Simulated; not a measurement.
According to DFT-PBEsol with PAW potentials, Ta2N in the anti-CdI2 type structure (P-3m1) relaxes to a = 3.075 Å, c = 4.832 Å. N has 6 nearest neighbours from 2.16 Å (octahedral); Ta has 3 nearest neighbours from 2.16 Å (trigonal pyramidal). Its formation energy from the elements is -0.94 eV/atom, with no fitted shifts.

Electronic character: metallic (no gap). Gap from PBEsol with spin–orbit coupling: none (metallic).

An equation-of-state fit gives a bulk modulus of 285 GPa. The relaxed-ion elastic constants in GPa are C11 = 466, C12 = 146, C13 = 232, C14 = -50.1, C33 = 453, C44 = 134. The elastic constants imply a Debye temperature near 403 K.

The cell was relaxed with PBEsol under the symmetry of its start. The run is not spin-polarised. The volume moved by 17 % from the start of the relaxation. With an odd number of electrons in the cell and no spin polarisation, the count alone makes it a metal. As this level gives no gap, shear constants depend on the k-mesh and smearing (Fermi–Dirac, 0.1 eV here). The references are the lowest solids computed at this level, not always the standard phases (solids in place of the gases). Scalar-relativistic: spin–orbit coupling is off unless named, which matters more the heavier the elements.

Potentials: the later of the program's two PAW sets.
